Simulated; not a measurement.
## How the vibrations of Be3N2 change with volume

These are results of DFT PBEsol, scalar-relativistic, plane waves, PAW, not measurements. Cutoff 420 eV, 9×9×9 k-points (Γ-centred), fixed occupations. No spin polarisation. Phonons by linear response, acoustic sum rule imposed.

The cell, relaxed at this level:
```cif
data_structure
_symmetry_space_group_name_H-M 'R3m:H'
_symmetry_Int_Tables_number 160
_cell_length_a 2.8351
_cell_length_b 2.8351
_cell_length_c 14.5570
_cell_angle_alpha 90.000
_cell_angle_beta 90.000
_cell_angle_gamma 120.000
_cell_volume 101.33
loop_
_atom_site_label
_atom_site_type_symbol
_atom_site_symmetry_multiplicity
_atom_site_Wyckoff_symbol
_atom_site_fract_x
_atom_site_fract_y
_atom_site_fract_z
_atom_site_occupancy
Be1 Be 3 a 0.00000 0.00000 0.14109 1
Be2 Be 3 a 0.66667 0.33333 0.01569 1
Be3 Be 3 a 0.66667 0.33333 0.24444 1
N1 N 3 a 0.66667 0.33333 0.12915 1
N2 N 3 a 0.00000 0.00000 0.29153 1
```

Cells at 0.98 and 1.02 times the equilibrium volume were relaxed in shape and atoms as far as symmetry leaves them free; γ = −d ln ν / d ln V, modes matched by rank.

(1) Give the optical frequencies at Γ without the LO field (cm⁻¹) at the three volumes and the mode Grüneisen parameters.

(2) What pressures hold the two strained cells, and what bulk modulus follows?

(3) How does the gap respond?

(4) And the dielectric constants (a third of the trace)?

Answers

(1)
```
0.98 V    V  1.02 V     γ  degeneracy
   358  355     351  0.47           2
   410  402     394  0.99           1
   491  471     452  2.06           2
   618  596     574  1.82           2
   720  705     689  1.10           1
   866  841     817  1.47           1
   948  928     908  1.08           1
   962  938     915  1.23           2
```

(2) 4.51 GPa at 0.98 V and -4.11 GPa at 1.02 V, so B = −dP/d ln V ≈ 215 GPa.

(3) It is 2.87, 2.85 and 2.83 eV at 0.98, 1 and 1.02 V: dE_g/d ln V = -1.0 eV.

(4) ε∞: 4.77, 4.80, 4.83; ε0: 12.6, 13.1, 13.7, in order of rising volume.

Wall times, where recorded: PBEsol cell relaxation (5 atoms), 10 s; PBEsol fixed-volume relaxation (2 runs, 5 atoms), 28 to 45 s each; PBEsol phonon run (3 runs), 2.9 to 3.2 min each. They ran on one thread (processor not recorded). Each time covers all that its run computed. The program was a development build.
